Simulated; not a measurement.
MoAs$_{4}$Ge$_{2}$:
```yaml
crystal:
  lattice:
    - [3.68825, 0.00000, 0.00000]
    - [-1.84413, 3.19412, 0.00000]
    - [0.00000, 0.00000, 47.00000]
  atoms:
    - { symbol: As, position: [0.33333, 0.66667, 0.39172] }
    - { symbol: Ge, position: [0.66667, 0.33333, 0.41677] }
    - { symbol: As, position: [0.66667, 0.33333, 0.46881] }
    - { symbol: Mo, position: [0.00000, 0.00000, 0.50000] }
    - { symbol: As, position: [0.66667, 0.33333, 0.53119] }
    - { symbol: Ge, position: [0.66667, 0.33333, 0.58323] }
    - { symbol: As, position: [0.33333, 0.66667, 0.60828] }
```
Free-standing layer in the xy plane with vacuum along z and no interaction between images.

Relaxed with PBE.

**Question.** All from the unnamed program at the PBE level (PAW), unless another level is named. Give the electron effective mass with spin–orbit coupling, in the valley at K.

**Answer.** 0.54 mₑ.

**Question.** What about the electron affinity (Kohn–Sham)?

**Answer.** 4.50 eV.

**Question.** Give the electron effective mass, in the valley at K.

**Answer.** 0.67 mₑ.

Space group P-6m2 (MA2Z4 (prismatic core, outer Z over the empty site)-type). The layer was typed in or built on a layer type; whether it exists free-standing was not checked. The cell was relaxed with PBE under the symmetry of its start; its stability against distortions is not shown here. The run is not spin-polarised. Scalar-relativistic: spin–orbit coupling is off unless named, which matters more the heavier the elements.

Potentials: the later of the program's two PAW sets.

Edges and masses are those of Kohn–Sham bands, whose gap is no quasiparticle gap.
